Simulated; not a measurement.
# Property card for V₃O₅

V$_{3}$O$_{5}$:
```
V3O5
1.0
   -5.04470     0.00000     0.00000
   -2.58665     2.38182     6.42852
   -2.47782     5.00815     0.00000
V O
6 10
Direct
  0.37103   0.22260   0.54127
  0.62897   0.77740   0.45873
  0.36735   0.71969   0.03587
  0.63265   0.28031   0.96413
  0.00000   0.50000   0.00000
  0.00000   0.00000   0.50000
  0.80755   0.75013   0.74659
  0.19245   0.24987   0.25341
  0.95208   0.66444   0.22845
  0.04792   0.33556   0.77155
  0.65591   0.16149   0.71852
  0.34409   0.83851   0.28148
  0.26431   0.94727   0.71674
  0.73569   0.05273   0.28326
  0.57423   0.44091   0.22035
  0.42577   0.55909   0.77965
```
The run is spin-polarised; directions of the spins, atom by atom: ↑ ↑ ↑ ↑ ↓ ↑ 0 0 0 0 0 0 0 0 0 0.

Space group P-1 (No. 2); conventional cell a = 5.045 Å, b = 5.588 Å, c = 6.945 Å, α = 109.39°, β = 90.90°, γ = 116.32°.

Method: DFT-r²SCAN with PAW potentials. Geometry: relaxed at this level of theory. Other levels are named where they apply.

Cell and energy:

```yaml
volume_per_atom: 10.15 Å³
density: 4.76 g/cm³
Formation energy from the elements (no fitted shifts): -254 kJ/mol of atoms
```

Electronic structure:

```yaml
electronic_character: metallic (no gap)
Density of states at the Fermi level: 0.14 states/eV per atom (mean over ±0.08 eV)
```

Magnetism:

```yaml
magnetic_order: ferrimagnetic
net_moment: 0.37 μB per atom
```

The first step of the workflow began from a Materials Project structure, measured or hypothetical; the Crystallography Open Database copy checked does not list it. COD files the formula under space group No. 13, 14, 15. Its standing as an ambient phase is unchecked. The r²SCAN relaxation kept the P-1 symmetry, which the spin order does not lower; whether a distortion lowers the energy is not shown. Magnetic state: ferrimagnetic, the only order run, not a proven ground state. Other orbital occupations within this spin state were not tried. No Hubbard U is applied. V₃O₅ in its ordinary phase is a semiconductor at room temperature, so the metallic result should not be taken as its real character: semilocal functionals without U, or a wrong spin order, can close a gap. The references are the lowest solids computed at this level, not always the standard phases (solids in place of the gases).

Potentials: the later of the program's two PAW sets.
